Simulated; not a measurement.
input.yaml

```yaml
crystal:
  lattice:
    - [3.0252229581, -0.0085440491, -0.0025182461]
    - [-0.0085440491, 3.0093640038, 0.011511982]
    - [-0.0025182461, 0.011511982, 2.9723397908]
  atoms:
    - { symbol: Al, position: [0.0021414905, 0.0054704742, 0.0080989703] }
    - { symbol: Os, position: [0.4978585095, 0.4945295258, 0.4919010297] }
basis:
  ecutwfc: 420
kpoints:
  mp_grid: { grid: [12, 12, 12] }
hamiltonian:
  xc: pbe
scf:
  occupations: { method: gaussian, width: 0.1 }
output:
  forces: true
  stress: true
  eigenvalues: true
  write_density: true
  write_potential: true
  elf: true
  volumetric_format: npy
```

Run as
```bash
dft run input.yaml --threads 1 --pin off --max-ram 1331MiB --backend cpu --events-out ev --progress --plain --runs-dir out
```

These are results of DFT PBE, scalar-relativistic, plane waves, PAW, not measurements.

Abridged output:

```
Pseudopotentials: kind: paw
Pseudopotential: Al, paw, valence charge 3, recommended cutoff 420 eV (normal)
Pseudopotential: Os, paw, valence charge 16, recommended cutoff 420 eV (normal)
Functional definition: PBE
Crystal: 2 atoms, lattice volume = 27.060 Å³
Basis set: ecut = 420 eV, 507 PW (Γ), exchange–correlation on 48×48×40 points (8 copies of the dense FFT grid, shifted against one another)
Bands: 14, of which v1, the nominal top of the filled ones, is band 10 counted from 1 (9 counted from 0)
Symmetry: 1 space group operations
Space group: P1 (ITA 1), of the structure as read, at distance tolerance 3.0e-5 Å
k-points: 868 of 1728 (time reversal used)
Initial density: superposition of atomic densities (neutral atoms: chi_scale 0, normalization atom), corrected by the library's trained network
Initial wavefunctions: pseudopotential atomic-orbital guess
Functional: x = pbe(κ = 0.804, μ = 0.21951497), c = pbe(β = 0.06672455)
SCF iter   1: F=—  HF=-11922.775701 eV  |F-HF|=—  |Δ(HF+E_count)|=         —  Δρ=4.57e-3  dr2=3.72e-3  ethr=1.77e-3  ⟨swp⟩=4.4  Hψ=56883  notcnv=0
SCF iter   2: F=—  HF=-11922.775771 eV  |F-HF|=—  |Δ(HF+E_count)|=   6.99e-5  Δρ=2.77e-3  dr2=1.72e-3  ethr=1.96e-5  ⟨swp⟩=1.0  Hψ=19157  notcnv=0
SCF iter   3: F=—  HF=-11922.775499 eV  |F-HF|=—  |Δ(HF+E_count)|=   2.72e-4  Δρ=2.76e-4  dr2=5.08e-6  ethr=9.03e-6  ⟨swp⟩=2.1  Hψ=14970  notcnv=0
SCF iter   4: F=—  HF=-11922.775473 eV  |F-HF|=—  |Δ(HF+E_count)|=   2.62e-5  Δρ=5.07e-5  dr2=8.60e-7  ethr=2.67e-8  ⟨swp⟩=2.2  Hψ=17711  notcnv=0
SCF iter   5: F=-11922.775472 eV  HF=-11922.775472 eV  |F-HF|=2.29e-8  |Δ(HF+E_count)|=   2.22e-7  Δρ=1.18e-5  dr2=3.85e-8  ethr=4.53e-9  ⟨swp⟩=2.3  Hψ=17620  notcnv=0
SCF iter   6: F=-11922.775472 eV  HF=-11922.775472 eV  |F-HF|=1.22e-10  |Δ(HF+E_count)|=   8.75e-9  Δρ=1.86e-6  dr2=4.89e-10  ethr=2.03e-10  ⟨swp⟩=5.4  Hψ=63605  notcnv=0
SCF 1 converged in 6 iterations: F = -11922.775472 eV  dr2 = 4.89e-10
SCF converged after 6 iterations
Free energy (F): -11922.775472 eV
Harris-Foulkes:  -11922.775472 eV  (|F-HF|=1.22e-10)
Internal energy: -11922.768915 eV  (E = F + TS)
E sigma→0 (E₀):  -11922.772194 eV
Entropy (-TS):   -0.006557 eV (-3.279 meV/atom)
Fermi energy:    17.522150 eV
--- Per-component energies (eV) ---
  E_band       = -142.325165
  E_kinetic    = 591.899341
  E_local      = -1281.293598  (includes V_loc(G=0)·N_el)
  E_nonlocal   = 8.175809
  E_hartree    = 534.468724
  E_xc         = -308.656363
  E_vxc        = -315.889326  (∫ρ·V_xc dr)
  E_paw        = -9479.871165  (= ΣΔE_a)
  E_vpaw       = -214.154062  (= ΣTr[D̂ρ^β])
  E_aug_tail   = -0.000073  (compensation charges beyond the density's cutoff)
  E_ewald      = -1987.491589
  E_smearing   = -0.006557  (= −TS)
--- Forces (eV/Å), atoms counted from 1 ---
  atom   1  Al    -0.13126961    -0.29464456    -0.42829258
  atom   2  Os     0.13127269     0.29464932     0.42829501
--- Stress (GPa, compression-positive) ---
        2.850342       0.981274       0.367341
        0.981274       3.701091      -0.888854
        0.367341      -0.888855       5.964050
  P = ⅓ Tr σ = 4.1718 GPa (41.718 kbar)
--- Band table (eV; the first three rows and the last of 868) ---
  k-point 0: bands = ["-67.6799", "-27.0945", "-27.0860", "-27.0653", "6.6268", "13.3621", "13.3685", "17.8366", "17.9437", "17.9971", "22.8305", "22.9903", "23.3729", "28.8772"]
  k-point 1: bands = ["-67.6793", "-27.0931", "-27.0848", "-27.0813", "6.7723", "13.4167", "13.4320", "17.6923", "17.7534", "17.8653", "22.7255", "23.1686", "23.3272", "28.5809"]
  k-point 2: bands = ["-67.6775", "-27.1250", "-27.0895", "-27.0810", "7.1979", "13.5591", "13.5703", "17.1296", "17.2011", "17.9275", "21.5020", "23.9980", "24.1444", "27.5368"]
  k-point 867: bands = ["-67.6556", "-27.2565", "-27.2462", "-27.2419", "12.2761", "12.2950", "12.3250", "19.6435", "19.7499", "19.9019", "20.9216", "21.0115", "21.1137", "26.1366"]
```

The calculation finished and met its thresholds.

Spin–orbit coupling is left out, which can shift energies with elements as heavy as these.

Timing: the PBE single point behind this (2 atoms in its input) needed 59 s on one thread (processor not recorded). The program was a development build.
